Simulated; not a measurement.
ZrN (rock salt)

```
ZrN
1.0
    0.00000     4.59474     4.59474
    2.29737     2.29737     4.59474
    2.29737     2.29737     0.00000
N Zr
2 2
Cartesian
  0.00000   0.00000   0.00000
  2.29737   4.59474   6.89211
  2.29737   6.89211   6.89211
  2.29737   4.59474   4.59474
```

A phonon eigenvector at X = (0.5, 0.5, 0.0) is frozen into this cell: atom i moves by Q times the vector below, so Q is the largest atomic displacement, in Å. The cell is held. (q is in reciprocal vectors of the primitive cell; the cell shown is doubled to hold the pattern.)

```
atom      x      y       z
----  -----  -----  ------
N1    0.000  0.000   0.384
N2    0.000  0.000  -0.384
Zr3   0.000  0.000   1.000
Zr4   0.000  0.000  -1.000
```

Computed with PBE (plane waves to 420 eV, PAW, scalar-relativistic). k mesh 17×17×17 (Γ-centred), Fermi-Dirac smearing 0.05 eV. E stands for the smeared free energy. With partly filled bands, energies and forces of such displacements shift with the k mesh and the smearing. ZrN is run without spin polarisation. ZrN was relaxed with its symmetry unable to fall. ΔE is measured from the undisplaced structure. The last digit holds for this mesh only.

```csv
Q (Å),ΔE (meV/cell)
-0.180,592.3
-0.150,407.1
-0.120,258.8
-0.090,withheld
-0.060,64.2
-0.030,16.0
0.000,0.0
0.030,16.0
0.060,64.2
0.090,withheld
0.120,258.8
0.150,407.1
0.180,592.3
```

Q: Fit an even polynomial form (powers 2, 4, 6) to the given rows and predict ΔE at Q = -0.090.

A: Least squares on the 11 given rows: ΔE = (17810)·Q² + (8462)·Q⁴ + (188500)·Q⁶, in meV/cell with Q in Å; root-mean-square residual 0.04 meV/cell. At -0.090 the fit gives 144.9 meV/cell; the calculation gives 144.8 meV/cell, so the interpolation is off by 0.1 (+0.1 %). The quadratic term alone would give 144.3 meV/cell.

(A displaced cell: forces are minus the slopes of the energy, force constants its curvatures, and phonons follow from these.)
